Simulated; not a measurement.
## ScCuO2: reading a single point

```
CELL_PARAMETERS angstrom
3.19503 0.00000 0.00000
-1.59751 2.76697 0.00000
0.00000 0.00000 11.32604
ATOMIC_POSITIONS crystal
Cu 0.33330 0.66670 0.25000
Cu 0.66660 0.33330 0.75000
Sc 0.00000 0.00000 0.00000
Sc 0.00000 0.00000 0.50000
O 0.33330 0.66670 0.08950
O 0.66660 0.33330 0.58950
O 0.33330 0.66670 0.41050
O 0.66670 0.33340 0.91050
```

Level: r2SCAN, with U = 3.1 eV and J = 0.56 eV on Cu d (all-electron-ortho-atomic projectors), collinear spin; 500 eV; 8×8×2 Γ-centred mesh; fermi-dirac occupations (width 0.1 eV); the program, fixed geometry.

The state carries no moments; the state need not be the lowest.

Q: Is the cell too large or too small?

A: The pressure is 3.0 GPa (compression positive), so with the atoms held at these fractions the cell would first expand. The principal stresses 2.2, 2.2, 4.7 GPa differ, so its shape would change too.

Q: How is the charge shared?

A: Bader charges in e: Sc +2.09, Cu +0.57, O -1.33. In the mean Sc gives up most and O takes most.

Q: What is the band gap?

A: The gap is 3.03 eV, indirect or between spins (the least direct gap found is 3.05 eV).

Q: Describe some of the short contacts.

A: Cu–O at 1.82 Å: least valence density 0.87 e/Å³ and ELF 0.22 there. Sc–O at 2.10 Å: least valence density 0.49 e/Å³ and ELF 0.15 there. Both are smooth PAW fields, read partly inside the augmentation spheres.

Q: Where is the largest force?

A: The largest is on O7 (and as large on other atoms): 0.12 eV/Å, components (0.00, 0.00, 0.12). It makes 179° with the line to a nearest neighbour, Cu1 at 1.82 Å, pointing away from it.

Origin: a database entry at a rescaled volume. Caveats: the input typed no starting moments.

Timing: the run behind this (8 atoms in its input) took 3.3 min of wall time on one thread (processor not recorded). The program was a development build.
